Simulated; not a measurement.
# Vacancy hop by nudged elastic band: HfBrN

The input file (plane waves):

```yaml
crystal:
  lattice:
    - [8.295282, 0.0, 0.0]
    - [0.0, 7.175676, 0.0]
    - [0.0, 0.0, 8.709391]
  atoms:
    - { symbol: Br, position: [0.12253942, 0.12591013, 0.33849855] }
    - { symbol: Br, position: [0.37548306, 0.37552549, 0.65824639] }
    - { symbol: "N", position: [0.3769511, 0.3727498, 0.04432712] }
    - { symbol: Hf, position: [0.12409981, 0.37300814, 0.10088785] }
    - { symbol: Hf, position: [0.37473654, 0.12485998, 0.90390642] }
    - { symbol: Br, position: [0.12343195, 0.62470008, 0.34229292] }
    - { symbol: Br, position: [0.37312465, 0.87153433, 0.66233599] }
    - { symbol: "N", position: [0.12650569, 0.62075509, 0.95945255] }
    - { symbol: "N", position: [0.37219001, 0.87115581, 0.04354407] }
    - { symbol: Hf, position: [0.12372466, 0.8721454, 0.09973259] }
    - { symbol: Hf, position: [0.37544618, 0.62316476, 0.89649353] }
    - { symbol: Br, position: [0.62494789, 0.12572673, 0.33820442] }
    - { symbol: Br, position: [0.87672403, 0.36974569, 0.65850581] }
    - { symbol: "N", position: [0.62470438, 0.12459477, 0.95902072] }
    - { symbol: "N", position: [0.87543871, 0.3770731, 0.04094803] }
    - { symbol: Hf, position: [0.62632025, 0.37137311, 0.09868995] }
    - { symbol: Hf, position: [0.87626377, 0.12465195, 0.90180061] }
    - { symbol: Br, position: [0.62099644, 0.62814439, 0.33741041] }
    - { symbol: Br, position: [0.8725711, 0.87891825, 0.6579536] }
    - { symbol: "N", position: [0.62270986, 0.62378621, 0.95767281] }
    - { symbol: "N", position: [0.87496794, 0.87287259, 0.03879099] }
    - { symbol: Hf, position: [0.62515629, 0.87372571, 0.0957479] }
    - { symbol: Hf, position: [0.87336578, 0.62663547, 0.90130604] }
kpoints:
  mp_grid: { grid: [2, 2, 2] }
magnetization:
  spin_polarized: false
scf:
  occupations: { method: cold, width: 0.15 }
hamiltonian:
  pseudopotentials: { kind: paw }
  xc: pbe
basis:
  ecutwfc: 420
neb:
  images: 3
  relax_end_points: true
  climbing: true
  f_tol: 0.1
  max_iterations: 40
  order_check: false
  final_atoms:
    - { symbol: Br, position: [0.12253942, 0.12591013, 0.33849855] }
    - { symbol: Br, position: [0.37548306, 0.37552549, 0.65824639] }
    - { symbol: "N", position: [0.3769511, 0.3727498, 0.04432712] }
    - { symbol: Hf, position: [0.12409981, 0.37300814, 0.10088785] }
    - { symbol: Hf, position: [0.37473654, 0.12485998, 0.90390642] }
    - { symbol: Br, position: [0.12343195, 0.62470008, 0.34229292] }
    - { symbol: Br, position: [0.37312465, 0.87153433, 0.66233599] }
    - { symbol: "N", position: [0.12650569, 0.62075509, 0.95945255] }
    - { symbol: "N", position: [0.37219001, 0.87115581, 0.04354407] }
    - { symbol: Hf, position: [0.12372466, 0.8721454, 0.09973259] }
    - { symbol: Hf, position: [0.37544618, 0.62316476, 0.89649353] }
    - { symbol: Br, position: [0.62494789, 0.12572673, 0.33820442] }
    - { symbol: Br, position: [0.87672403, 0.36974569, 0.65850581] }
    - { symbol: "N", position: [0.62470438, 0.12459477, 0.95902072] }
    - { symbol: "N", position: [0.87543871, 0.3770731, 0.04094803] }
    - { symbol: Hf, position: [0.62632025, 0.37137311, 0.09868995] }
    - { symbol: Hf, position: [0.87626377, 0.12465195, 0.90180061] }
    - { symbol: Br, position: [0.62099644, 0.62814439, 0.33741041] }
    - { symbol: Br, position: [0.8725711, 0.87891825, 0.6579536] }
    - { symbol: "N", position: [0.62270986, 0.62378621, 0.95767281] }
    - { symbol: "N", position: [1.12762058, 1.12212254, -0.04254899] }
    - { symbol: Hf, position: [0.62515629, 0.87372571, 0.0957479] }
    - { symbol: Hf, position: [0.87336578, 0.62663547, 0.90130604] }
```

Launch command:

```bash
dft run input.yaml --threads 4 --pin off --max-ram 8192MiB --backend cpu --events-out ev --progress --plain --runs-dir out
```

Origin of the cell: a database entry, scaled a little.

The cell is 2×2×1 cells of HfBrN with one N taken out; atom 21 (N) hops into the empty site, 2.85 Å away before the end points are relaxed. All atoms were shaken by about 0.02 Å first.

Output (shortened):

```
SCF iter   1: F=—  HF=-150759.516988 eV  Δρ=3.47e-3  dr2=1.60e-1
SCF iter   2: F=—  HF=-150759.500175 eV  S|Δr|=    0.00e0  Δρ=2.64e-3  dr2=5.97e-2  defer=148
SCF iter   3: F=—  HF=-150759.495951 eV  S|Δr|=    0.00e0  Δρ=1.99e-3  dr2=3.55e-2  defer=148
[… 6 lines left out …]
SCF iter  10: F=—  HF=-150759.488480 eV  S|Δr|=    0.00e0  Δρ=7.31e-6  dr2=4.91e-7  defer=38
SCF iter  11: F=—  HF=-150759.488480 eV  S|Δr|=    0.00e0  Δρ=3.79e-6  dr2=1.04e-7  defer=38
SCF iter  12: F=-150759.488480 eV  HF=-150759.488480 eV  S|Δr|=    0.00e0  Δρ=1.54e-6  dr2=1.37e-8
NEB iter   1: max|band force component| = 9.192e0 eV/Å  barrier→ = 6.3476 eV  barrier← = 6.3477 eV  Δτ_max = 0.1972 Å  (60 SCF iters)
NEB iter   2: max|band force component| = 1.787e0 eV/Å  barrier→ = 3.2672 eV  barrier← = 3.2672 eV  Δτ_max = 0.1145 Å  (33 SCF iters)
NEB iter   3: max|band force component| = 8.997e-1 eV/Å  barrier→ = 2.8040 eV  barrier← = 2.8040 eV  Δτ_max = 0.0990 Å  (30 SCF iters)
NEB iter   4: max|band force component| = 3.671e-1 eV/Å  barrier→ = 2.6481 eV  barrier← = 2.6481 eV  CI = image 2  Δτ_max = 0.0327 Å  (28 SCF iters)
NEB iter   5: max|band force component| = 2.338e-1 eV/Å  barrier→ = 2.6209 eV  barrier← = 2.6209 eV  CI = image 2  Δτ_max = 0.0399 Å  (26 SCF iters)
NEB iter   6: max|band force component| = 6.196e-2 eV/Å  barrier→ = 2.6116 eV  barrier← = 2.6116 eV  CI = image 2  Δτ_max = 0.0000 Å  (26 SCF iters)
--- NEB band (5 images, 6 band iterations, 203 SCF iterations, 88 more in tests of the images' electronic states and relaxations of end points) ---
  forward barrier  = 2.611603 eV
  backward barrier = 2.611609 eV
  lagrangian_above_aufbau_ev (what the smearing adds, to first order; not taken off the barriers): saddle image +0.007323 eV, end points -0.013623 and -0.013400 eV
  climbing image's point = of an order that was not read
  energies are F+E_penalty+E_count in eV, relative to image 0
  image     s (Å)  Δ vs image 0  max|band force component| (eV/Å)
      0    0.0000      0.000000                                 —
      1    0.8304      1.023318                          6.196e-2
  *   2    1.6608      2.611603                          5.549e-2
      3    2.4922      1.020741                          6.131e-2
      4    3.3235     -0.000006                                 —
```

The converged band:

| image | path over all atoms (Å) | ΔF (eV) | N x | y | z (Å) |
| --- | --- | --- | --- | --- | --- |
| 0 | 0.00 | 0.000 | 7.29 | 6.33 | 0.31 |
| 1 | 0.83 | 1.023 | 7.69 | 6.63 | 0.11 |
| 2 | 1.66 | 2.612 | 8.29 | 7.17 | 0.00 |
| 3 | 2.49 | 1.021 | 8.89 | 7.71 | -0.11 |
| 4 | 3.32 | 0.000 | 9.29 | 8.01 | -0.32 |

Highest image (2), forces in eV/Å:

```xyz
23
Lattice="8.295 0.000 0.000 0.000 7.176 0.000 0.000 0.000 8.709" Properties=species:S:1:pos:R:3:forces:R:3 pbc="T T T" image=2
Br    1.185    0.897    3.068   -0.004    0.013    0.006
Br    3.099    2.676    5.844   -0.009    0.022   -0.019
N     3.075    2.638    0.374   -0.005    0.037    0.006
Hf    0.955    2.603    0.885   -0.001   -0.040   -0.010
Hf    3.125    0.890    7.909   -0.039    0.018    0.021
Br    0.924    4.310    3.047    0.001    0.004    0.021
Br    2.887    6.251    5.864   -0.001   -0.012   -0.012
N     1.015    4.464    8.573   -0.021    0.015   -0.005
N     3.140    6.291    0.415    0.040    0.009   -0.003
Hf    1.223    6.187    1.145   -0.051   -0.001   -0.046
Hf    3.067    4.443    7.941    0.055   -0.031    0.001
Br    5.401    0.911    2.841    0.001    0.012    0.012
Br    7.363    2.852    5.658   -0.001   -0.004   -0.021
N     5.148    0.871    8.291   -0.040   -0.009    0.003
N     7.273    2.698    0.133    0.020   -0.015    0.005
Hf    5.220    2.719    0.765   -0.055    0.032   -0.002
Hf    7.064    0.974    7.561    0.051    0.001    0.046
Br    5.188    4.486    2.862    0.009   -0.022    0.019
Br    7.102    6.265    5.638    0.004   -0.013   -0.006
N     5.212    4.524    8.332    0.006   -0.036   -0.006
N     8.291    7.169   -0.002    0.000    0.000    0.000
Hf    5.162    6.272    0.796    0.039   -0.018   -0.021
Hf    7.332    4.558    7.821    0.000    0.040    0.010
```

Barrier of this path: 2.61 eV forwards, 2.61 eV backwards, after 6 band iterations.

Caveats: no moments, though an odd count or open d shells may carry them; no spin-orbit coupling, though heavy elements are present; the k mesh is coarse if the cell is a metal; a small cell with a neutral vacancy and no spin, whose shape can make like sites unlike; the cell is held at a rescaled volume, and strain moves barriers; the hop was drawn among near neighbours and need not be the easiest path; few images and a loose tolerance, and neither the top nor the ends were tested for their order.

Time: 7.3 min on 4 threads of Arm Neoverse V2 (shared host), peak memory 3.4 GiB, from the program's own first density.
